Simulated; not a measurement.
# InP: computed property card

InP:
```
CELL_PARAMETERS angstrom
      3.85506     0.00000     0.00000
     -1.92753     3.33858     0.00000
      0.00000     0.00000     6.55244
ATOMIC_POSITIONS crystal
  In 0.00000 0.00000 0.00000
  In 0.00000 0.00000 0.50000
  P  0.33333 0.66667 0.25000
  P  0.66667 0.33333 0.75000
```

Space group P6_3/mmc (No. 194), NiAs type; conventional cell a = b = 3.855 Å, c = 6.552 Å, α = β = 90.00°, γ = 120.00°.

Method: plane-wave PAW r²SCAN. Structure relaxed to zero pressure with the same functional. Other levels are named where they apply.

Cell and energy:

* **Volume per atom**: 21.08 Å³
* **Density**: 5.74 g/cm³
* **Formation energy from the elements (no fitted shifts)**: -0.038 eV/atom

Electronic structure:

- Electronic character: metallic (no gap)
- Density of states at the Fermi level: 0.31 states/eV per atom (mean over ±0.08 eV)
- Gap with spin–orbit coupling: none (metallic)

Mechanics:

- Bulk modulus (Birch–Murnaghan fit) = 82.0 GPa
- Pressure derivative B′ = 4.8

Charges:

- Bader charges = In +1.00, P -1.00 e

The start of the workflow was typed in or built on a structure type; neither database checked (COD, Materials Project) lists it. It is not the phase usual at ambient conditions (space group No. 216). Symmetry was held in the r²SCAN relaxation; its stability against distortions is not shown here. The references are the lowest solids computed at this level, not always the standard phases. Scalar-relativistic: spin–orbit coupling is off unless named, which matters more the heavier the elements.

Potentials: the earlier of the program's two PAW sets. The files were generated under PBE; for other functionals the program regenerates the frozen cores, and for LDA and PBEsol the local potential too.
